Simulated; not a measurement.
## Computed properties of MgTiNO

MgTiNO:
```cif
data_Mg2N2O2Ti2
_chemical_formula_sum 'Ti2 N2 Mg2 O2'
_space_group_name_H-M_alt 'P 1'
_space_group_IT_number 1
_cell_length_a 2.95139
_cell_length_b 2.95139
_cell_length_c 8.61527
_cell_angle_alpha 90.000
_cell_angle_beta 90.000
_cell_angle_gamma 90.000
loop_
_space_group_symop_operation_xyz
  'x, y, z'
loop_
_atom_site_label
_atom_site_type_symbol
_atom_site_fract_x
_atom_site_fract_y
_atom_site_fract_z
_atom_site_occupancy
Ti1 Ti 0.50000 0.00000 0.88460 1
N1 N 0.00000 0.50000 0.87374 1
Ti2 Ti 0.00000 0.50000 0.11540 1
N2 N 0.50000 0.00000 0.12626 1
Mg1 Mg 0.50000 0.00000 0.37635 1
O1 O 0.00000 0.50000 0.37717 1
Mg2 Mg 0.00000 0.50000 0.62365 1
O2 O 0.50000 0.00000 0.62283 1
```

Space group P4/nmm (No. 129); conventional cell a = b = 2.951 Å, c = 8.615 Å, α = β = γ = 90.00°.

Method: the unnamed program at the PBEsol level (PAW). Structure relaxed to zero pressure with the same functional. Other levels are named where they apply.

Cell and energy:

Volume per atom: 9.38 Å³
Density: 4.52 g/cm³
Formation energy from the elements (no fitted shifts): -2255 meV/atom

Electronic structure:

* **Electronic character**: metallic (no gap)
* **Density of states at the Fermi level**: 0.21 states/eV per atom (mean over ±0.08 eV)

Magnetism:

* **Magnetic order**: non-magnetic (starting moments vanished)

Mechanics:

* **Bulk modulus (Birch–Murnaghan fit)**: 206 GPa
* **Pressure derivative B′**: 4.9

Phonons:

- Highest zone-centre frequency: 585 cm⁻¹
- Zone-centre stability: no imaginary mode at Γ

The start of the workflow was typed in or built on a structure type; neither database checked (COD, Materials Project) lists it. Whether it is the stable phase at ambient conditions was not checked. The cell was relaxed with PBEsol under the symmetry of its start. The workflow began spin-polarised and lost its moments. The compound may be a true metal, but semilocal functionals without U, or a wrong spin order, can also close a gap. As this level gives no gap, phonon frequencies hold no LO–TO term and depend on the k-mesh and smearing (Fermi–Dirac, 0.1 eV here). The references are the lowest solids computed at this level, not always the standard phases (solids in place of the gases).

Potentials: the earlier of the program's two PAW sets. The files were generated under PBE; for other functionals the program regenerates the frozen cores, and for LDA and PBEsol the local potential too.
